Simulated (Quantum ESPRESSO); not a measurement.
# Where does Si sit best among P sites?

These are calculations, not measurements. They come from pw.x of Quantum ESPRESSO 7.5, a plane-wave density functional program, with PseudoDojo standard norm-conserving files (v0.5 for PBE, v0.4.1 for LDA and PBEsol). The cells are made up: elements, strain and atom displacements were drawn at random, and nothing was relaxed. There is no spin polarisation, spin-orbit coupling or dispersion term.

The cell has 8 sites of a zincblende or diamond lattice. Sites 1 to 4 hold Al Ga Al Al; sites 5 to 8 hold X X X X. Cell vectors in Å: (5.368, -0.052, 0.021); (-0.052, 5.374, -0.043); (0.021, -0.043, 5.293). Settings: PBE, cutoff 1088 eV, 6 x 6 x 6 k mesh shifted by half a step, Fermi-Dirac smearing of 0.1 eV.

In each run one of the sites marked X holds Si and the others hold P; cell and positions stay the same. E is the free energy of the cell.

```
site of the guest,first shell,mean distance (Å),E above the lowest (eV),P (GPa),force on the guest (eV/Å)
5,Al3Ga,2.337,0.000,11.89,1.307
6,Al3Ga,2.302,0.025,11.97,0.715
7,Al3Ga,2.300,0.044,12.00,0.621
8,Al3Ga,2.324,0.047,11.89,1.552
```

A rerun of one of these cells at 1377 eV and k mesh 8 x 8 x 8 moved values by no more than 0.003 eV in the cell's energy, 0.03 GPa in stress and 0.008 eV/Å in force.

## Reading the table

Site 5 is lowest, by 0.025 eV, over three times the rerun's bound. A straight line of energy against the mean distance has a slope of -0.7 ± 0.8 eV/Å, so these few sites cannot settle whether the distance sets the order. The positions are random and not relaxed, so the differences hold for this frozen cell and are not site preferences of a real crystal.